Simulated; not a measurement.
LiF (CsCl type, space group No. 221) under volume change, LDA (plane waves, PAW), scaled uniformly.

```tsv
V (Å³/atom)	E − E(relaxed) (meV/atom)	P (GPa)	gap on the k-mesh (eV)
6.823	___	___	___
7.048	8.2	6.14	8.93
7.273	___	___	___
7.498	0.0	-0.01	8.31
7.723	1.8	-2.43	8.03
7.948	6.7	-4.49	7.77
8.173	14.3	-6.25	7.53
```

### Question
What belongs in the gaps?

### Answer

- 6.823, E − E(relaxed) (meV/atom): 19.5
- 6.823, P (GPa): 10.04
- 6.823, gap on the k-mesh (eV): 9.27
- 7.273, E − E(relaxed) (meV/atom): 2.0
- 7.273, P (GPa): 2.81
- 7.273, gap on the k-mesh (eV): 8.61

### Question
What does a third-order Birch–Murnaghan fit give for V₀, B₀ and B′?

### Answer
V₀ = 7.50 Å³/atom, B₀ = 87.1 GPa, B′ = 4.3.

### Question
How does the gap respond to pressure near equilibrium?

### Answer
dE_g/d ln V ≈ -9.6 eV, so dE_g/dP = −(dE_g/d ln V)/B₀ ≈ 110 meV/GPa (for the gap sampled on this mesh).

Space group Pm-3m (CsCl type). The first step of the workflow began from a Materials Project structure, measured or hypothetical; the Crystallography Open Database copy checked does not list it. It is not the phase usual at ambient conditions (space group No. 225). Symmetry was held in the LDA relaxation. At this level the phase is dynamically unstable (imaginary phonons).

Potentials: the later of the program's two PAW sets.
